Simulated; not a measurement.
SrTiO3 in space group I4/mcm (No. 140; Sr on 4b, Ti on 4c, O on 8h, O on 4a) at seven volumes, PBEsol in a plane-wave PAW code, shape and atoms relaxed at each. One row is withheld.

```
V (Å³/atom)  P (GPa)  gap on the k-mesh (eV)
-----------  -------  ----------------------
10.701         20.98                    2.26
11.054             ?                       ?
11.406          5.90                    2.06
11.759         -0.01                    1.97
12.112         -5.08                    1.89
12.465         -9.39                    1.81
12.818        -13.07                    1.73
```

Fit the shown pressures and predict the withheld one.

Third-order Birch–Murnaghan: P = (3/2)B₀(x^(7/2) − x^(5/2))[1 + (3/4)(B′ − 4)(x − 1)] with x = (V₀/V)^(2/3). Least squares on the six rows gives V₀ = 11.758 Å³/atom, B₀ = 182.1 GPa, B′ = 4.28. At V = 11.054, x = 1.0420 and P = 12.83 GPa. The run itself gave 12.88 GPa.

Do the same for the gap.

A parabola in y = ln(V/V₀) gives E_g = 1.97 + (-2.9)y + (1)y² eV; at y = -0.0617 that is 2.16 eV. The run gave 2.15 eV.

The workflow started from a Materials Project entry (that database holds measured and hypothetical structures alike); the Crystallography Open Database files this formula in space group No. 140, but the cells were not matched. It is not the phase usual at ambient conditions (space group No. 221). Symmetry was held in the PBEsol relaxation. At this level the phase is dynamically unstable (imaginary phonons). The run is not spin-polarised. Scalar-relativistic: spin–orbit coupling is off unless named, which matters more the heavier the elements.

Potentials: the earlier of the program's two PAW sets. The files were generated under PBE; for other functionals the program regenerates the frozen cores, and for LDA and PBEsol the local potential too.
